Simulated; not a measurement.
Monolayer Ag (flat triangular-type, P6/mmm in the vacuum cell, 1 atoms) under equal strain ε along x and y, atoms relaxed, r²SCAN+D4 (plane waves, PAW). Strained cells keep size and symmetry, so buckling is not allowed; words on stability below refer to the unstrained layer.

```json
[
 {"ε (%)": "-4", "tension xx (N/m)": "?"},
 {"ε (%)": "-2", "tension xx (N/m)": "-2.09"},
 {"ε (%)": "0", "tension xx (N/m)": "-0.01"},
 {"ε (%)": "2", "tension xx (N/m)": "1.53"},
 {"ε (%)": "4", "tension xx (N/m)": "2.63"}
]
```

### Question
Fit the shown tensions and predict the withheld one.

### Answer
A parabola gives σ = -0.02 + 90.8ε + (-612)ε² N/m, whose slope estimates C11 + C12. At ε = -0.04 that is -4.63 N/m. The run itself gave -4.88 N/m.

The layer was typed in or built on a layer type; whether it exists free-standing was not checked. It is flat by the symmetry kept. The cell was relaxed with r²SCAN+D4 under the symmetry of its start; whether a distortion lowers the energy is not shown. The run is not spin-polarised. The pairwise dispersion correction was not fitted to metals.

Potentials: the later of the program's two PAW sets.
